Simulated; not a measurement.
A relaxed structure of Al2Au is spoiled in several ways and relaxed again each time (noise and exchanges are one random draw each; squeezed and stretched starts keep its symmetry, which their runs cannot lower; pressure is positive under compression). Method: PBE (plane waves to 420 eV, PAW, scalar-relativistic).

```cif
data_Al8Au4
_chemical_formula_sum 'Al8 Au4'
_space_group_name_H-M_alt 'Fm-3m'
_space_group_IT_number 225
_space_group_name_Hall '-F 4 2 3'
_cell_length_a 6.06042
_cell_length_b 6.06042
_cell_length_c 6.06042
_cell_angle_alpha 90.000
_cell_angle_beta 90.000
_cell_angle_gamma 90.000
loop_
_atom_site_label
_atom_site_type_symbol
_atom_site_symmetry_multiplicity
_atom_site_Wyckoff_symbol
_atom_site_fract_x
_atom_site_fract_y
_atom_site_fract_z
_atom_site_occupancy
Al1 Al 8 c 0.25000 0.25000 0.25000 1
Au1 Au 4 a 0.00000 0.00000 0.00000 1
```
(The calculation used a cell of 3 atoms; values per cell refer to that cell.)

```tsv
change	first pressure (GPa)	largest first force (eV/Å)	released (eV/atom)	moves	outcome	final group	E − E(parent) (eV/atom)
with one Au and one Al atom exchanged in a cell of 6 atoms	2.8	1.64	0.03	8	trapped higher	R3m	+0.21
squeezed uniformly to 88 % of its volume	18.3	0.00	0.11	7	returns to the parent	Fm-3m	0.00
deformed by the Cartesian strain tensor (xx, yy, zz, yz, xz, xy) = (0.037, 0.041, -0.028, -0.065, -0.064, 0.030)	-0.9	0.74	0.14	9	returns to the parent	Fm-3m	0.00
```

The exchanged pair stays exchanged: it costs 1.3 eV for the cell of 6 atoms (one exchange in a very small cell, not a dilute defect).

First-step values come from each run's starting, coarser k-mesh (9×9×9, 10×10×10, 9×9×8). Each cell has its own k-point mesh; energy differences are given only to the digits this allows. No spin polarisation in the result.
